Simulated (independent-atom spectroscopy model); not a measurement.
## Electron backscattering and penetration of Cs₂PSe₅

Material: Cs₂PSe₅, density 3.911 g/cm³ (from a DFT-relaxed cell). Monte Carlo simulation with 6000 electron tracks, free-atom Dirac elastic cross sections and the Joy-Luo stopping power; no straggling, secondaries or channelling.

Input settings:

```yaml
task: "sem"
elements: ["Cs", "P", "Se"]
counts: [2, 1, 5]
density: 3.911   # g/cm^3
beam_energy: [10, 15, 25]   # keV
tilt: 70   # deg
```

Beam tilt 70° from the normal.

```tsv
beam (keV)	backscatter coefficient	mean exit energy / beam energy	depth holding 99 % of tracks (nm)	median deposition depth (nm)	radius holding 90 % of exits (nm)
10	0.62	0.82	690	170	410
15	0.62	0.83	1400	340	780
25	0.62	0.84	3100	810	1800
```

Run: 1.2 s of CPU time on 1 thread of Intel(R) Xeon(R) Processor @ 2.60GHz (shared host), peak memory 0.87 GiB.
